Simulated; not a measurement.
## NaFeO2-type KCmS2

Level of theory: DFT, PBEsol, scalar-relativistic, collinear spin; plane waves to 420 eV with PAW datasets, Γ-centred 8×8×8 mesh, 0.05 eV Gaussian smearing. The datasets are the program's generated set soft_2.

```xyz
4
Lattice="2.0345 1.1746 7.2475 -2.0345 1.1746 7.2475 0.0000 -2.3492 7.2475" Properties=species:S:1:pos:R:3 pbc="T T T"
K     0.0000    0.0000   10.8712
Cm    0.0000    0.0000    0.0000
S     0.0000    0.0000    5.7596
S     0.0000    0.0000   15.9829
```

This is a trial structure made by placing the elements on a prototype's sites, so it needn't be the stable form.

Magnetic state: ferromagnetic, site spin moments Cm 6.59 μB.

The run above is the reference. The same cell was run again with other input settings; several of them aren't fit for production, so the rows show the settings' effect and aren't properties of the material.

```tsv
keys changed	outcome	ΔE (meV/atom)	P (GPa)	gap on the mesh (eV)	cell moment (μB)	largest force component (eV/Å)	SCF iterations	rough core-seconds	new warnings
none (reference)	converged	0.0	0.0	1.26	7.00	0.001	–	–	–
basis.xc_grid: 2	converged	0.0	0.0	1.26	7.00	0.001	9	26	–
```

ΔE is the energy with the smearing extrapolated to zero. It is left out where the change alters the Hamiltonian or the spin treatment. The varied runs start from atomic densities (corrected by the program's trained start where that serves), with the default search for lower states unless a row changes it, while the reference went on from a saved state, so a magnet may end in another state whatever the setting.

Q: What happens with these changes: hamiltonian.hubbard: {"sites": [{"species": "Cm", "l": "f", "u_eff": 3.0}], "double_counting": "amf"}; scf.occupations.width: 0.05 → null; scf.occupations.method: "gaussian" → "tetrahedron_uncorrected"?

A: outcome converged, P (GPa) 0.0, gap on the mesh (eV) 1.26, cell moment (μB) 7.00, largest force component (eV/Å) 0.006, SCF iterations 12, rough core-seconds 30, new warnings band table not solved further.

Q: What happens with these changes: hamiltonian.hubbard: {"sites": [{"species": "Cm", "l": "f", "u_eff": 4.0}], "double_counting": "fll"}; scf.eigensolver.kind: "davidson"; basis.ecutrho_ratio: 4 → 6?

A: outcome converged, P (GPa) 0.9, gap on the mesh (eV) 1.52, cell moment (μB) 7.00, largest force component (eV/Å) 0.175, SCF iterations 10, rough core-seconds 50.

Around-mean-field double counting counts from each spin's mean occupation, so it hardly shifts a half-filled, fully polarised shell: those rows don't show that a U is idle.

1 further run (cut off, refused for memory, with changed atoms or starts, or in doubt) is left out.

Of the reference: Semilocal functionals without a U place occupied f levels too high and empty ones too low, so gaps that touch them come out too small. Spin–orbit coupling, which matters for such heavy elements, is left out. The run wasn't fully tested for a lower electronic state. Site moments are of spin, integrated over atomic spheres. Only parallel moments were tried, so the real magnetic order may be another.

Hardware used for the timed runs behind this: 4 threads of Arm Neoverse V1. The hosts were shared, and the program was a development build.
